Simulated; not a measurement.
TiPbO$_{3}$:
```
TiPbO3
1.0
    3.96654     0.00000     0.00000
    0.00000     3.96654     0.00000
    0.00000     0.00000     3.96654
Ti Pb O
1 1 3
Direct
  0.50000   0.50000   0.50000
  0.00000   0.00000   0.00000
  0.50000   0.00000   0.50000
  0.00000   0.50000   0.50000
  0.50000   0.50000   0.00000
```

Relaxed with PBE. Special points in fractions of this cell's reciprocal vectors: Γ (0.000, 0.000, 0.000); X (0.000, 0.500, 0.000); M (0.500, 0.500, 0.000); R (0.500, 0.500, 0.500).

Question: List the band energies nearest the valence-band maximum at these points for plane-wave PAW PBE with spin–orbit coupling.

Answer: In eV from the valence-band maximum; about four levels below and three above (degenerate sets whole), none deeper than 8.9 eV; points with the same levels are listed once.

```csv
k,below,above
Γ,-0.94 -0.94 -0.94 -0.94,1.62 1.62 1.62 1.62
X,-0.93 -0.93 0.00 0.00,1.64 1.64 2.38 2.38
M,-1.50 -1.50 -0.32 -0.32,3.25 3.25 3.27 3.27
R,-0.35 -0.35 -0.35 -0.35,3.35 3.35 3.61 3.61 3.61 3.61
```

Space group Pm-3m (cubic perovskite). This is a known high-temperature phase of the composition, computed here at zero pressure and temperature. Symmetry was held in the PBE relaxation. At this level the phase is dynamically unstable (imaginary phonons). The run is not spin-polarised.

Potentials: the later of the program's two PAW sets.
